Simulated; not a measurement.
A run. Input:

Input:
```yaml
crystal:
  lattice:
    - [0.0, 2.186167, 2.186167]
    - [2.186167, 0.0, 2.186167]
    - [2.186167, 2.186167, 0.0]
  atoms:
    - { symbol: C, position: [0.0, 0.0, 0.0] }
    - { symbol: Ti, position: [0.5, 0.5, 0.5] }
kpoints:
  mp_grid: { grid: [9, 9, 9] }
basis: { xc_grid: 2 }
hamiltonian:
  xc: pbe
  pseudopotentials: { kind: paw }
scf:
  occupations: { method: gaussian, width: 0.05 }
relax:
  f_tol: 0.02
  max_steps: 150
  cell: {}
output: { eigenvalues: true }
```

Output (shortened):

```
Pseudopotential: C, paw, valence charge 4
Pseudopotential: Ti, paw, valence charge 12
Functional definition: PBE
Crystal: 2 atoms, lattice volume = 20.897 Å³
Basis set: ecut = 420 eV, 411 PW (Γ), exchange–correlation on 48×48×48 points (8 copies of the dense FFT grid, shifted against one another)
Bands: 12, of which v1, the nominal top of the filled ones, is band 8 counted from 1 (7 counted from 0)
Symmetry: 48 space group operations
Space group: Fm-3m (ITA 225), of the structure as read, at distance tolerance 2.8e-5 Å
k-points: 35 of 729
SCF iter   1: F=—  HF=-2752.259776 eV  |F-HF|=—  |Δ(HF+E_count)|=         —  Δρ=3.58e-3  dr2=1.33e-3  ethr=1.77e-3  ⟨swp⟩=4.3  Hψ=2068  notcnv=0
preconditioner: auto → none
SCF iter   2: F=—  HF=-2752.259221 eV  |F-HF|=—  |Δ(HF+E_count)|=   5.55e-4  Δρ=1.68e-3  dr2=2.36e-4  ethr=8.33e-6  ⟨swp⟩=1.0  Hψ=701  notcnv=0
SCF iter   3: F=—  HF=-2752.259250 eV  |F-HF|=—  |Δ(HF+E_count)|=   2.95e-5  Δρ=1.35e-4  dr2=1.45e-6  ethr=1.47e-6  ⟨swp⟩=1.7  Hψ=451  notcnv=0
SCF iter   4: F=—  HF=-2752.259243 eV  |F-HF|=—  |Δ(HF+E_count)|=   6.81e-6  Δρ=1.42e-5  dr2=1.71e-8  ethr=9.04e-9  ⟨swp⟩=2.5  Hψ=684  notcnv=0
iter 5 did not close the SCF: its close was put off for the readings that it lacked (scf_convergence_deferred on its scf_iter line)
SCF iter   5: F=-2752.259243 eV  HF=-2752.259243 eV  |F-HF|=8.31e-10  |Δ(HF+E_count)|=   1.12e-8  Δρ=3.34e-6  dr2=5.67e-10  ethr=1.07e-10  ⟨swp⟩=2.1  Hψ=562  notcnv=0
SCF iter   6: F=-2752.259243 eV  HF=-2752.259243 eV  |F-HF|=5.46e-12  |Δ(HF+E_count)|=   1.01e-9  Δρ=3.55e-7  dr2=6.52e-12  ethr=3.54e-12  ⟨swp⟩=1.1  Hψ=1253  notcnv=0
SCF 1 converged in 6 iterations: F = -2752.259243 eV  dr2 = 6.52e-12
relax step   1: F+E_penalty+E_count = -2752.25924341 eV  Δ(F+E_penalty+E_count) = +0.000e0 eV  max|allowed force component| = 0.0 eV/Å  Δτ_max = 0.0000 Å  P = -6.392 GPa  Ω = 20.897 Å³  (6 SCF iters, dr2 threshold 1.00e-7 eV, accepted)
Crystal: 2 atoms, lattice volume = 20.385 Å³
iter 1 solved again at ethr=6.01e-5 eV; its pass at ethr=3.10e-3 eV (dr2=9.62e-3 eV) is discarded
SCF iter   1: F=—  HF=-2752.272897 eV  |F-HF|=—  |Δ(HF+E_count)|=         —  Δρ=5.70e-3  dr2=8.67e-3  ethr=6.01e-5  ⟨swp⟩=1.0  Hψ=2716  notcnv=0
preconditioner: auto → none
SCF iter   2: F=—  HF=-2752.271517 eV  |F-HF|=—  |Δ(HF+E_count)|=   1.38e-3  Δρ=2.07e-3  dr2=1.19e-3  ethr=5.42e-5  ⟨swp⟩=1.8  Hψ=457  notcnv=0
SCF iter   3: F=—  HF=-2752.271294 eV  |F-HF|=—  |Δ(HF+E_count)|=   2.23e-4  Δρ=1.93e-4  dr2=7.75e-6  ethr=7.43e-6  ⟨swp⟩=1.9  Hψ=473  notcnv=0
SCF iter   4: F=—  HF=-2752.271296 eV  |F-HF|=—  |Δ(HF+E_count)|=   2.07e-6  Δρ=4.90e-5  dr2=1.64e-7  ethr=4.84e-8  ⟨swp⟩=2.3  Hψ=534  notcnv=0
iter 5 did not close the SCF: its close was put off for the readings that it lacked (scf_convergence_deferred on its scf_iter line)
SCF iter   5: F=-2752.271296 eV  HF=-2752.271296 eV  |F-HF|=9.55e-12  |Δ(HF+E_count)|=   2.11e-7  Δρ=3.03e-6  dr2=5.97e-10  ethr=1.02e-9  ⟨swp⟩=2.4  Hψ=628  notcnv=0
SCF iter   6: F=-2752.271296 eV  HF=-2752.271296 eV  |F-HF|=4.23e-11  |Δ(HF+E_count)|=  2.78e-10  Δρ=7.17e-7  dr2=4.85e-11  ethr=3.73e-12  ⟨swp⟩=1.0  Hψ=1259  notcnv=0
SCF 2 converged in 6 iterations: F = -2752.271296 eV  dr2 = 4.85e-11
relax step   2: F+E_penalty+E_count = -2752.27129626 eV  Δ(F+E_penalty+E_count) = -1.205e-2 eV  max|allowed force component| = 0.0 eV/Å  Δτ_max = 0.0000 Å  P = -0.505 GPa  Ω = 20.385 Å³  energy of the carried Pulay correction = +8.526e-4 eV  (6 SCF iters, dr2 …
Crystal: 2 atoms, lattice volume = 20.343 Å³
iter 1 solved again at ethr=4.59e-7 eV; its pass at ethr=3.10e-3 eV (dr2=7.34e-5 eV) is discarded
SCF iter   1: F=—  HF=-2752.271444 eV  |F-HF|=—  |Δ(HF+E_count)|=         —  Δρ=4.86e-4  dr2=6.30e-5  ethr=4.59e-7  ⟨swp⟩=1.0  Hψ=2418  notcnv=0
preconditioner: auto → none
SCF iter   2: F=—  HF=-2752.271435 eV  |F-HF|=—  |Δ(HF+E_count)|=   9.26e-6  Δρ=1.80e-4  dr2=8.98e-6  ethr=3.94e-7  ⟨swp⟩=1.8  Hψ=461  notcnv=0
iter 3 did not close the SCF: its close was put off for the readings that it lacked (scf_convergence_deferred on its scf_iter line)
SCF iter   3: F=-2752.271433 eV  HF=-2752.271433 eV  |F-HF|=3.72e-8  |Δ(HF+E_count)|=   1.66e-6  Δρ=1.73e-5  dr2=6.57e-8  ethr=5.61e-8  ⟨swp⟩=1.9  Hψ=475  notcnv=0
iter 4 did not close the SCF: its close was put off for the readings that it lacked (scf_convergence_deferred on its scf_iter line)
SCF iter   4: F=-2752.271433 eV  HF=-2752.271433 eV  |F-HF|=1.25e-9  |Δ(HF+E_count)|=   2.62e-9  Δρ=4.26e-6  dr2=1.29e-9  ethr=4.11e-10  ⟨swp⟩=2.3  Hψ=529  notcnv=0
iter 5 did not close the SCF: its close was put off for the readings that it lacked (scf_convergence_deferred on its scf_iter line)
SCF iter   5: F=-2752.271433 eV  HF=-2752.271433 eV  |F-HF|=9.09e-13  |Δ(HF+E_count)|=   1.57e-9  Δρ=2.55e-7  dr2=4.81e-12  ethr=8.04e-12  ⟨swp⟩=2.4  Hψ=633  notcnv=0
SCF iter   6: F=-2752.271433 eV  HF=-2752.271433 eV  |F-HF|=0.00e0  |Δ(HF+E_count)|=  2.73e-12  Δρ=5.13e-8  dr2=2.22e-13  ethr=1.00e-12  ⟨swp⟩=1.0  Hψ=980  notcnv=0
SCF 3 converged in 6 iterations: F = -2752.271433 eV  dr2 = 2.22e-13
relax step   3: F+E_penalty+E_count = -2752.27143308 eV  Δ(F+E_penalty+E_count) = -1.368e-4 eV  max|allowed force component| = 0.0 eV/Å  Δτ_max = 0.0000 Å  P = +0.020 GPa  Ω = 20.343 Å³  energy of the carried Pulay correction = +9.247e-4 eV  (6 SCF iters, dr2 …
Crystal: 2 atoms, lattice volume = 20.343 Å³
iter 1 solved again at ethr=5.76e-9 eV; its pass at ethr=3.10e-3 eV (dr2=9.22e-7 eV) is discarded
SCF iter   1: F=—  HF=-2752.270546 eV  |F-HF|=—  |Δ(HF+E_count)|=         —  Δρ=1.13e-4  dr2=5.51e-7  ethr=5.76e-9  ⟨swp⟩=3.0  Hψ=3210  notcnv=0
preconditioner: auto → none
SCF iter   2: F=—  HF=-2752.270547 eV  |F-HF|=—  |Δ(HF+E_count)|=   1.22e-6  Δρ=5.47e-5  dr2=8.83e-8  ethr=3.44e-9  ⟨swp⟩=2.3  Hψ=520  notcnv=0
SCF iter   3: F=—  HF=-2752.270547 eV  |F-HF|=—  |Δ(HF+E_count)|=   2.18e-7  Δρ=6.83e-6  dr2=1.53e-9  ethr=5.52e-10  ⟨swp⟩=2.1  Hψ=568  notcnv=0
SCF iter   4: F=—  HF=-2752.270547 eV  |F-HF|=—  |Δ(HF+E_count)|=   4.16e-9  Δρ=7.83e-7  dr2=4.25e-11  ethr=9.58e-12  ⟨swp⟩=2.1  Hψ=574  notcnv=0
iter 5 did not close the SCF: its close was put off for the readings that it lacked (scf_convergence_deferred on its scf_iter line)
SCF iter   5: F=-2752.270547 eV  HF=-2752.270547 eV  |F-HF|=4.55e-13  |Δ(HF+E_count)|=  2.91e-11  Δρ=1.08e-7  dr2=1.30e-12  ethr=1.00e-12  ⟨swp⟩=2.0  Hψ=571  notcnv=0
SCF iter   6: F=-2752.270547 eV  HF=-2752.270547 eV  |F-HF|=0.00e0  |Δ(HF+E_count)|=  4.55e-13  Δρ=7.50e-9  dr2=1.28e-14  ethr=1.00e-12  ⟨swp⟩=3.0  Hψ=1368  notcnv=0
SCF 4 converged in 6 iterations: F = -2752.270547 eV  dr2 = 1.28e-14
relax step   4: F+E_penalty+E_count = -2752.27054747 eV  Δ(F+E_penalty+E_count) = +8.856e-4 eV  max|allowed force component| = 0.0 eV/Å  Δτ_max = 0.0000 Å  P = -0.028 GPa  Ω = 20.343 Å³  stress off target by 2.84e-2 GPa  SCF on the basis re-selected at this …
basis re-selected at this cell: Δ(F+E_penalty+E_count) = +8.856e-4 eV, ΔP = -0.049 GPa vs the last step
the relaxation is at rest under the 48 symmetry operations that the run kept from its start: a minimum is not shown …
SCF converged after 6 iterations
Free energy (F): -2752.270547 eV
Harris-Foulkes:  -2752.270547 eV  (|F-HF|=0.00e0)
Internal energy: -2752.270055 eV  (E = F + TS)
E sigma→0 (E₀):  -2752.270301 eV
Entropy (-TS):   -0.000493 eV (-0.246 meV/atom)
Fermi energy:    14.618820 eV
--- Per-component energies (eV) ---
  E_band       = -111.299423
  E_kinetic    = 362.265871
  E_local      = -776.167323  (includes V_loc(G=0)·N_el)
  E_nonlocal   = 31.940228
  E_hartree    = 314.969039
  E_xc         = -147.400820
  E_vxc        = -184.074827  (∫ρ·V_xc dr)
  E_paw        = -1145.225010  (= ΣΔE_a)
  E_vpaw       = -175.201598  (= ΣTr[D̂ρ^β])
  E_aug_tail   = 0.000152  (compensation charges beyond the density's cutoff)
  E_ewald      = -1392.652190
  E_smearing   = -0.000493  (= −TS)
  E_closure    = 0.000000  (closes the sum)
  Σ components = -2752.270547   (vs F -2752.270547, Δ=0.00e0)
  [band-id]    e_kinetic+e_local+e_nonlocal+2·e_hartree+e_vxc+e_vpaw+e_augmentation_tail = -111.299420   (vs E_band -111.299423, Δ=2.44e-6)
--- Forces (eV/Å), atoms counted from 1 ---
  atom   1  C      0.00000000     0.00000000     0.00000000
  atom   2  Ti     0.00000000     0.00000000     0.00000000
  max |Σ_I F_I| component: 0.0 eV/Å
--- Stress (GPa, compression-positive) ---
       -0.028422       0.000000       0.000000
        0.000000      -0.028422       0.000000
        0.000000       0.000000      -0.028422
  P = ⅓ Tr σ = -0.0284 GPa (-0.284 kbar)
--- Band table (eV; the first three rows and the last of 35) ---
  k-point 0: bands = ["-41.8832", "-17.9177", "-17.9177", "-17.9177", "2.2788", "15.3674", "15.3674", "15.3674", "16.3477", "16.3477", "16.3477", "16.3904"]
  k-point 1: bands = ["-41.8747", "-17.9778", "-17.9233", "-17.9233", "2.5556", "14.2577", "14.5684", "14.5684", "15.7387", "15.7387", "16.8496", "18.1995"]
  k-point 2: bands = ["-41.8532", "-18.1274", "-17.9375", "-17.9375", "3.3322", "12.4195", "13.2528", "13.2528", "16.2655", "16.2655", "17.3654", "20.0692"]
  k-point 34: bands = ["-41.7878", "-18.2521", "-18.1904", "-18.0770", "5.1589", "11.1254", "11.6632", "12.1871", "17.1097", "17.6554", "18.2891", "19.6179"]
--- Relaxed structure (3 steps of the walk, 3 accepted, 1 SCFs on fresh bases) ---
  F+E_penalty+E_count = -2752.27054747 eV   max|allowed force component| = 0.0 eV/Å   (the final SCF, on the basis selected at the relaxed cell)
  cell:  # Å, volume = 20.3427 Å³
    - [0.0, 2.1666701645535817, 2.1666701645535817]
    - [2.1666701645535817, 0.0, 2.1666701645535817]
    - [2.1666701645535817, 2.1666701645535817, 0.0]
  atoms:
    - { symbol: C, position: [0.0, 0.0, 0.0] }
    - { symbol: Ti, position: [0.49999999999999994, 0.49999999999999994, 0.49999999999999994] }
```

Cost: very roughly 3 core-seconds on shared cores.

The cell was relaxed with PBE under the symmetry of its start. The run is not spin-polarised.

Potentials: the later of the program's two PAW sets.

The program is a plane-wave DFT code.
